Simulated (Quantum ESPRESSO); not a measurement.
## Electric field gradients in ZnCd3S4

```xyz
8
Lattice="5.7595 0.0000 0.0000 0.0000 5.7595 0.0000 0.0000 0.0000 5.7595" Properties=species:S:1:pos:R:3 pbc="T T T"
Zn     0.0000     0.0000     0.0000
Cd     0.0000     2.8798     2.8798
Cd     2.8798     0.0000     2.8798
Cd     2.8798     2.8798     0.0000
S      4.3980     4.3980     1.3615
S      4.3980     1.3615     4.3980
S      1.3615     1.3615     1.3615
S      1.3615     4.3980     4.3980
```
The cell comes from the Materials Project (a computed structure). It is ZnCd3S4 in P-43m; whether this form has been observed was not checked. Stability against distortions was not tested.

Computed: field gradients by a PBE PAW density (pw.x of a modified build of Quantum ESPRESSO, JTH datasets) with the all-electron reconstruction of Petrilli and co-workers, 20 Ha, k-mesh 4×4×4 through Γ.

| site | site symmetry | Vzz (10²¹ V/m²) | η_Q | ∣C_Q∣ (MHz) |
|---|---|---|---|---|
| Zn (atom 1) | -43m | 0 | – | 0 (⁶⁷Zn) |
| Cd (atoms 2, 3, 4) | -42m | 3.02 | 0.00 | – |
| S (atoms 5, 6, 7, 8) | 3m | 1.47 | 0.00 | 2.41 (³³S) |

Quadrupole moments taken as inputs (sizes, barn, from the tables of PySCF and pymatgen): ⁶⁷Zn 0.15, ³³S 0.0678.

Principal values are ordered |Vxx| ≤ |Vyy| ≤ |Vzz|, η = (Vxx − Vyy)/Vzz, and C_Q = eQVzz/h is given by its size. Cores are frozen. Against all-electron runs on small test molecules, this scheme's |Vzz| missed by −3 % on S. Cd had no test against all-electron runs.
